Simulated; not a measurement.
Input:

Input:
```yaml
crystal:
  lattice:
    - [4.3218821541, 1.4984162768, 0.0]
    - [-4.3218821541, 1.4984162768, 0.0]
    - [-3.6221400744, 0.0, 6.5501826474]
  atoms:
    - { symbol: Si, position: [0.6059429772, 0.3940570228, 0.8989061808] }
    - { symbol: Si, position: [0.3940570228, 0.6059429772, 0.1010938192] }
    - { symbol: Si, position: [0.141997789, 0.858002211, 0.5281650655] }
    - { symbol: Si, position: [0.858002211, 0.141997789, 0.4718349345] }
    - { symbol: Os, position: [0.8447653167, 0.1552346833, 0.7977643241] }
    - { symbol: Os, position: [0.1552346833, 0.8447653167, 0.2022356759] }
kpoints:
  mp_grid: { grid: [15, 15, 6] }
hamiltonian:
  xc: r2scan
  pseudopotentials: { kind: paw }
scf:
  occupations: { method: gaussian, width: 0.05 }
relax:
  f_tol: 0.002
  max_steps: 60
  cell: { stress_tol: 0.015 }
output: { eigenvalues: true }
```

Output (shortened):

```
Pseudopotential: Si, paw, valence charge 4
Pseudopotential: Os, paw, valence charge 16
Functional definition: r2SCAN
Crystal: 6 atoms, lattice volume = 84.838 Å³
Basis set: ecut = 500 eV, 2183 PW (Γ), exchange–correlation on 144×144×240 points (64 copies of the dense FFT grid, shifted against one another)
Bands: 30, of which v1, the nominal top of the filled ones, is band 24 counted from 1 (23 counted from 0)
Symmetry: 4 space group operations
Space group: C2/m (ITA 12), of the structure as read, at distance tolerance 4.4e-5 Å
k-points: 368 of 1350
SCF iter   1: F=—  HF=-25353.884666 eV  |F-HF|=—  |Δ(HF+E_count)|=         —  Δρ=1.18e-2  dr2=1.92e-1  dr2_τ=1.18e-1  ethr=1.77e-3  ⟨swp⟩=6.9  Hψ=52487  notcnv=0  defer=1
preconditioner: auto → Kerker (q_TF=auto, 2.481 Å⁻¹)
SCF iter   2: F=—  HF=-25353.973709 eV  |F-HF|=—  |Δ(HF+E_count)|=   8.90e-2  Δρ=5.99e-3  dr2=3.37e-2  dr2_τ=5.79e-3  ethr=4.00e-4  ⟨swp⟩=2.8  Hψ=21048  notcnv=0  defer=513
SCF iter   3: F=—  HF=-25353.976873 eV  |F-HF|=—  |Δ(HF+E_count)|=   3.16e-3  Δρ=2.71e-3  dr2=9.13e-3  dr2_τ=6.32e-4  ethr=7.03e-5  ⟨swp⟩=1.1  Hψ=11143  notcnv=0  defer=513
SCF iter   4: F=—  HF=-25353.976852 eV  |F-HF|=—  |Δ(HF+E_count)|=   2.00e-5  Δρ=4.59e-4  dr2=1.72e-4  dr2_τ=3.52e-6  ethr=1.90e-5  ⟨swp⟩=2.1  Hψ=15475  notcnv=0  defer=513
SCF iter   5: F=—  HF=-25353.976905 eV  |F-HF|=—  |Δ(HF+E_count)|=   5.21e-5  Δρ=1.13e-4  dr2=2.82e-5  dr2_τ=4.69e-7  ethr=3.57e-7  ⟨swp⟩=2.0  Hψ=16363  notcnv=0  defer=513
SCF iter   6: F=—  HF=-25353.977006 eV  |F-HF|=—  |Δ(HF+E_count)|=   1.02e-4  Δρ=3.07e-5  dr2=7.34e-7  dr2_τ=6.36e-8  ethr=5.87e-8  ⟨swp⟩=2.0  Hψ=16381  notcnv=0  defer=513
SCF iter   7: F=-25353.977007 eV  HF=-25353.977006 eV  |F-HF|=1.47e-8  |Δ(HF+E_count)|=   1.44e-7  Δρ=5.62e-6  dr2=2.62e-8  dr2_τ=5.16e-10  ethr=2.08e-10  ⟨swp⟩=10.4  Hψ=54016  notcnv=0
SCF 1 converged in 7 iterations: F = -25353.977007 eV  dr2 = 2.62e-8
relax step   1: F+E_penalty+E_count = -25353.97700651 eV  Δ(F+E_penalty+E_count) = +0.000e0 eV  max|allowed force component| = 8.375e-3 eV/Å  Δτ_max = 0.0000 Å  P = -0.001 GPa  Ω = 84.838 Å³  (7 SCF iters, dr2 threshold 1.00e-7 eV, accepted)
Crystal: 6 atoms, lattice volume = 84.852 Å³
iter 1 solved again at ethr=3.41e-9 eV; its pass at ethr=3.10e-3 eV (dr2=1.64e-6 eV) is discarded
SCF iter   1: F=—  HF=-25353.976997 eV  |F-HF|=—  |Δ(HF+E_count)|=         —  Δρ=5.91e-5  dr2=1.80e-6  dr2_τ=2.80e-5  ethr=3.41e-9  ⟨swp⟩=3.5  Hψ=61682  notcnv=0
preconditioner: auto → Kerker (q_TF=auto, 2.481 Å⁻¹)
SCF iter   2: F=—  HF=-25353.977009 eV  |F-HF|=—  |Δ(HF+E_count)|=   1.19e-5  Δρ=3.61e-5  dr2=6.91e-7  dr2_τ=3.17e-8  ethr=3.41e-9  ⟨swp⟩=2.0  Hψ=19711  notcnv=0
SCF iter   3: F=—  HF=-25353.977009 eV  |F-HF|=—  |Δ(HF+E_count)|=   1.40e-7  Δρ=7.89e-6  dr2=6.55e-8  dr2_τ=1.76e-8  ethr=1.44e-9  ⟨swp⟩=2.6  Hψ=18665  notcnv=0
SCF iter   4: F=—  HF=-25353.977009 eV  |F-HF|=—  |Δ(HF+E_count)|=   5.74e-9  Δρ=2.49e-6  dr2=4.71e-9  dr2_τ=1.12e-9  ethr=1.36e-10  ⟨swp⟩=2.2  Hψ=15532  notcnv=0
SCF iter   5: F=-25353.977009 eV  HF=-25353.977009 eV  |F-HF|=4.40e-10  |Δ(HF+E_count)|=  7.49e-10  Δρ=1.06e-6  dr2=1.30e-9  dr2_τ=1.96e-10  ethr=9.13e-12  ⟨swp⟩=4.0  Hψ=36148  notcnv=0
SCF 2 converged in 5 iterations: F = -25353.977009 eV  dr2 = 1.30e-9
relax step   2: F+E_penalty+E_count = -25353.97700919 eV  Δ(F+E_penalty+E_count) = -2.676e-6 eV  max|allowed force component| = 6.525e-3 eV/Å  Δτ_max = 0.0011 Å  P = -0.014 GPa  Ω = 84.852 Å³  energy of the carried Pulay correction = -3.862e-6 eV  (5 SCF …
Crystal: 6 atoms, lattice volume = 84.839 Å³
iter 1 solved again at ethr=5.67e-9 eV; its pass at ethr=3.10e-3 eV (dr2=2.72e-6 eV) is discarded
SCF iter   1: F=—  HF=-25353.977007 eV  |F-HF|=—  |Δ(HF+E_count)|=         —  Δρ=4.09e-5  dr2=2.94e-6  dr2_τ=2.82e-5  ethr=5.67e-9  ⟨swp⟩=2.1  Hψ=55236  notcnv=0
preconditioner: auto → Kerker (q_TF=auto, 2.481 Å⁻¹)
SCF iter   2: F=—  HF=-25353.977017 eV  |F-HF|=—  |Δ(HF+E_count)|=   1.04e-5  Δρ=2.29e-5  dr2=8.96e-7  dr2_τ=2.91e-8  ethr=5.67e-9  ⟨swp⟩=2.0  Hψ=18902  notcnv=0
SCF iter   3: F=—  HF=-25353.977017 eV  |F-HF|=—  |Δ(HF+E_count)|=   1.23e-7  Δρ=6.66e-6  dr2=1.39e-7  dr2_τ=2.02e-8  ethr=1.87e-9  ⟨swp⟩=2.3  Hψ=16492  notcnv=0
SCF iter   4: F=-25353.977017 eV  HF=-25353.977017 eV  |F-HF|=7.42e-10  |Δ(HF+E_count)|=   2.32e-8  Δρ=2.49e-6  dr2=4.58e-9  dr2_τ=6.24e-10  ethr=1.34e-11  ⟨swp⟩=4.0  Hψ=46592  notcnv=0
SCF 3 converged in 4 iterations: F = -25353.977017 eV  dr2 = 4.58e-9
relax step   3: F+E_penalty+E_count = -25353.97701706 eV  Δ(F+E_penalty+E_count) = -7.868e-6 eV  max|allowed force component| = 1.538e-3 eV/Å  Δτ_max = 0.0003 Å  P = +0.014 GPa  Ω = 84.839 Å³  energy of the carried Pulay correction = -4.714e-7 eV  (4 SCF …
Crystal: 6 atoms, lattice volume = 84.844 Å³
iter 1 solved again at ethr=1.19e-10 eV; its pass at ethr=3.10e-3 eV (dr2=5.71e-8 eV) is discarded
SCF iter   1: F=—  HF=-25353.977016 eV  |F-HF|=—  |Δ(HF+E_count)|=         —  Δρ=8.86e-6  dr2=7.47e-8  dr2_τ=8.00e-7  ethr=1.19e-10  ⟨swp⟩=3.2  Hψ=60013  notcnv=0
preconditioner: auto → Kerker (q_TF=auto, 2.481 Å⁻¹)
SCF iter   2: F=—  HF=-25353.977016 eV  |F-HF|=—  |Δ(HF+E_count)|=   3.88e-7  Δρ=5.38e-6  dr2=2.36e-8  dr2_τ=1.16e-9  ethr=1.19e-10  ⟨swp⟩=2.0  Hψ=19351  notcnv=0
SCF iter   3: F=—  HF=-25353.977016 eV  |F-HF|=—  |Δ(HF+E_count)|=   1.01e-9  Δρ=1.79e-6  dr2=5.09e-9  dr2_τ=1.45e-9  ethr=4.93e-11  ⟨swp⟩=2.1  Hψ=16432  notcnv=0
SCF iter   4: F=-25353.977016 eV  HF=-25353.977016 eV  |F-HF|=5.09e-11  |Δ(HF+E_count)|=  6.55e-10  Δρ=4.87e-7  dr2=2.46e-10  dr2_τ=2.87e-11  ethr=2.72e-12  ⟨swp⟩=3.0  Hψ=40859  notcnv=0
SCF 4 converged in 4 iterations: F = -25353.977016 eV  dr2 = 2.46e-10
relax step   4: F+E_penalty+E_count = -25353.97701627 eV  Δ(F+E_penalty+E_count) = +7.906e-7 eV  max|allowed force component| = 4.195e-4 eV/Å  Δτ_max = 0.0001 Å  P =  0.000 GPa  Ω = 84.844 Å³  energy of the carried Pulay correction = -1.747e-6 eV  (4 SCF …
Crystal: 6 atoms, lattice volume = 84.844 Å³
iter 1 solved again at ethr=1.29e-7 eV; its pass at ethr=3.10e-3 eV (dr2=6.20e-5 eV) is discarded
SCF iter   1: F=—  HF=-25353.976917 eV  |F-HF|=—  |Δ(HF+E_count)|=         —  Δρ=1.94e-5  dr2=6.04e-9  dr2_τ=1.09e-10  ethr=1.29e-7  ⟨swp⟩=3.4  Hψ=81730  notcnv=0
preconditioner: auto → Kerker (q_TF=auto, 2.481 Å⁻¹)
SCF iter   2: F=—  HF=-25353.977017 eV  |F-HF|=—  |Δ(HF+E_count)|=   9.98e-5  Δρ=9.80e-6  dr2=1.51e-9  dr2_τ=1.14e-8  ethr=1.26e-11  ⟨swp⟩=3.1  Hψ=25662  notcnv=0
SCF iter   3: F=—  HF=-25353.977018 eV  |F-HF|=—  |Δ(HF+E_count)|=   6.54e-7  Δρ=5.85e-7  dr2=2.05e-10  dr2_τ=1.12e-10  ethr=3.15e-12  ⟨swp⟩=2.0  Hψ=16893  notcnv=0
SCF iter   4: F=—  HF=-25353.977018 eV  |F-HF|=—  |Δ(HF+E_count)|=   1.50e-9  Δρ=1.33e-7  dr2=2.17e-11  dr2_τ=2.43e-12  ethr=1.00e-12  ⟨swp⟩=1.0  Hψ=11040  notcnv=0
SCF iter   5: F=-25353.977018 eV  HF=-25353.977018 eV  |F-HF|=1.46e-11  |Δ(HF+E_count)|=  3.64e-12  Δρ=4.97e-8  dr2=2.31e-12  dr2_τ=4.05e-14  ethr=1.00e-12  ⟨swp⟩=6.8  Hψ=50536  notcnv=0
SCF 5 converged in 5 iterations: F = -25353.977018 eV  dr2 = 2.31e-12
relax step   5: F+E_penalty+E_count = -25353.97701788 eV  Δ(F+E_penalty+E_count) = -1.612e-6 eV  max|allowed force component| = 4.195e-4 eV/Å  Δτ_max = 0.0000 Å  P =  0.000 GPa  Ω = 84.844 Å³  stress off target by 3.06e-3 GPa  SCF on the basis re-selected at …
basis re-selected at this cell: Δ(F+E_penalty+E_count) = -1.612e-6 eV, ΔP = +0.000 GPa vs the last step
the relaxation is at rest under the 4 symmetry operations that the run kept from its start: a minimum is not shown …
SCF converged after 5 iterations
Stability not checked: this state was not tested for a lower state beside it, because too few of the mixer's solves of this state at the end of the SCF gave a …
Free energy (F): -25353.977018 eV
Harris-Foulkes:  -25353.977018 eV  (|F-HF|=1.46e-11)
Internal energy: -25353.976200 eV  (E = F + TS)
E sigma→0 (E₀):  -25353.976609 eV
Entropy (-TS):   -0.000817 eV (-0.136 meV/atom)
Fermi energy:    15.922537 eV
--- Per-component energies (eV) ---
  E_band       = -337.869331
  E_kinetic    = 1302.469358
  E_local      = -3318.468559  (includes V_loc(G=0)·N_el)
  E_nonlocal   = 93.437311
  E_hartree    = 1411.023101
  E_xc         = -718.934136
  E_vxc        = -838.841899  (∫ρ·V_xc dr)
  E_paw        = -20156.345879  (= ΣΔE_a)
  E_vpaw       = -444.328971  (= ΣTr[D̂ρ^β])
  E_aug_tail   = -0.000281  (compensation charges beyond the density's cutoff)
  E_vtau       = 45.817500  (kinetic-family band-sum trace: ∫τ·v_τ [+ j·A + Jᵃ·Aᵃ] dr)
  E_ewald      = -3966.081357
  E_core_change = -1.075758  (= ΣΔE_core)
  E_smearing   = -0.000817  (= −TS)
  E_closure    =  0.000000  (closes the sum)
  Σ components = -25353.977018   (vs F -25353.977018, Δ=0.00e0)
  [band-id]    e_kinetic+e_local+e_nonlocal+2·e_hartree+e_vxc+e_vpaw+e_augmentation_tail+e_vtau = -337.869339   (vs E_band -337.869331, Δ=-7.51e-6)
--- Forces (eV/Å), atoms counted from 1 ---
  atom   1  Si     0.00031584     0.00000000     0.00041950
  atom   2  Si    -0.00031584     0.00000000    -0.00041950
  atom   3  Si    -0.00005280     0.00000000    -0.00001274
  atom   4  Si     0.00005280     0.00000000     0.00001274
  atom   5  Os     0.00005991     0.00000000    -0.00023746
  atom   6  Os    -0.00005991     0.00000000     0.00023746
  max |Σ_I F_I| component: 0.0 eV/Å
--- Stress (GPa, compression-positive) ---
       -0.001000       0.000000       0.001249
        0.000000       0.002632       0.000000
        0.001249       0.000000      -0.002308
  P = ⅓ Tr σ = -0.0002 GPa (-0.002 kbar)
--- Band table (eV; the first three rows and the last of 368) ---
  k-point 0: bands = ["-72.6061", "-72.5988", "-31.6604", "-31.5038", "-31.4551", "-31.4407", "-31.3322", "-31.3235", "1.3150", "4.2498", "5.9606", "8.4354", "8.6535", "9.7334", "9.8462", "10.9599", "11.5455", "12.4718", "12.8102", "13.0615", "13.5634", …
  k-point 1: bands = ["-72.6061", "-72.5988", "-31.6593", "-31.5050", "-31.4552", "-31.4406", "-31.3321", "-31.3234", "1.4290", "3.7926", "6.3517", "8.4629", "8.6104", "9.9630", "9.9933", "10.9385", "11.4331", "12.3918", "12.5566", "13.1410", "13.4178", …
  k-point 2: bands = ["-72.6061", "-72.5988", "-31.6572", "-31.5074", "-31.4553", "-31.4404", "-31.3321", "-31.3232", "1.7649", "3.0189", "6.8090", "8.3413", "9.0220", "10.2120", "10.4549", "10.8404", "11.2030", "11.9542", "12.2783", "12.8575", "13.1882", …
  k-point 367: bands = ["-72.6060", "-72.5988", "-31.6574", "-31.5074", "-31.4555", "-31.4403", "-31.3371", "-31.3233", "3.2071", "4.3107", "5.0951", "5.1811", "8.7869", "9.5786", "10.6725", "11.4599", "11.8718", "12.2395", "12.7827", "13.1739", "13.7363", …
--- Relaxed structure (4 steps of the walk, 4 accepted, 1 SCFs on fresh bases) ---
  F+E_penalty+E_count = -25353.97701788 eV   max|allowed force component| = 4.195e-4 eV/Å   (the final SCF, on the basis selected at the relaxed cell)
  cell:  # Å, volume = 84.8439 Å³
    - [4.322068477766047, 1.4983594331222752, -0.00021499078704679772]
    - [-4.322068477766047, 1.4983594331222752, 0.00021499078704679772]
    - [-3.622622067954194, 0.0, 6.550811362453684]
  atoms:
    - { symbol: Si, position: [0.6059606504214596, 0.39403934957854037, 0.8990374973160804] }
    - { symbol: Si, position: [0.39403934957854037, 0.6059606504214596, 0.1009625026839195] }
    - { symbol: Si, position: [0.14202166991957374, 0.8579783300804262, 0.5281674295813045] }
    - { symbol: Si, position: [0.8579783300804261, 0.1420216699195738, 0.4718325704186954] }
    - { symbol: Os, position: [0.844776499001159, 0.1552235009988409, 0.797754208484314] }
    - { symbol: Os, position: [0.1552235009988408, 0.8447764990011593, 0.2022457915156857] }
```

Cost: very roughly 6 core-minutes on shared cores.

The workflow started from a Materials Project entry (that database holds measured and hypothetical structures alike); the Crystallography Open Database copy checked does not list it. Whether it is the stable phase at ambient conditions was not checked. The r²SCAN relaxation kept the symmetry of its start; whether a distortion lowers the energy is not shown. No spin polarisation was allowed. Spin–orbit coupling is left out wherever it is not named.

Potentials: the later of the program's two PAW sets.

The program is a plane-wave DFT code.
